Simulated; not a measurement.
Relaxed-ion elastic tensor of Al2O (anti-fluorite, Fm-3m) in GPa (Voigt order), the unnamed program at the PBEsol level (PAW); density 2.63 g/cm³, 14.74 Å³ per atom.

```
 -2.7    104    104    0.0    0.0    0.0
  104   -2.7    104    0.0    0.0    0.0
  104    104   -2.7    0.0    0.0    0.0
  0.0    0.0    0.0  -80.5    0.0    0.0
  0.0    0.0    0.0    0.0  -80.5    0.0
  0.0    0.0    0.0    0.0    0.0  -80.5
```

Question: Is the crystal mechanically stable?

Answer: No: the smallest eigenvalue of C is -107 GPa.

The start of the workflow was typed in or built on a structure type; the Crystallography Open Database files this formula in space group No. 225, but the cells were not matched. Whether it is the stable phase at ambient conditions was not checked. Symmetry was held in the PBEsol relaxation. At this level the phase is dynamically unstable (imaginary phonons). As this level gives no gap, shear constants depend on the k-mesh and smearing (Fermi–Dirac, 0.1 eV here). On the denser mesh and wider smearing of the elastic run this cell carries a stress of 0.4 GPa.

Potentials: the earlier of the program's two PAW sets. The files were generated under PBE; for other functionals the program regenerates the frozen cores, and for LDA and PBEsol the local potential too.
